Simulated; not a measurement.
BN (P6_3/mmc) was relaxed and computed twice (plane waves, PAW), once with LDA and once with PBE+D3(BJ).

```
                                                                            run 1                                                      run 2
--------------------  -----------------------------------------------------------  ---------------------------------------------------------
cell                  a = b = 2.4874 Å, c = 6.5360 Å, α = β = 90.00°, γ = 120.00°  a = b = 2.505 Å, c = 6.665 Å, α = β = 90.00°, γ = 120.00°
gap (eV)                                                                     3.44                                                       3.63
ΔH_f (eV/atom)                                                              -1.46                                                      -1.24
B₀ by P(V) fit (GPa)                                                         26.7                                                       27.0
```

Which run used which functional?

Run 1 is LDA, run 2 is PBE+D3(BJ).

Not the usual ambient phase: BN, P6_3/mmc (B on 2b, N on 2d). The LDA run has no dispersion correction: LDA binds the layers all the same, but not through a description of dispersion. All cells were relaxed under the symmetry of their starts (and spin orders); stability against distortions was not tested throughout.

Potentials: the earlier of the program's two PAW sets. The files were generated under PBE; for other functionals the program regenerates the frozen cores, and for LDA and PBEsol the local potential too.

The program is a plane-wave DFT code.

Formation energies count from the lowest solids of the elements computed at the same level, not from gases.
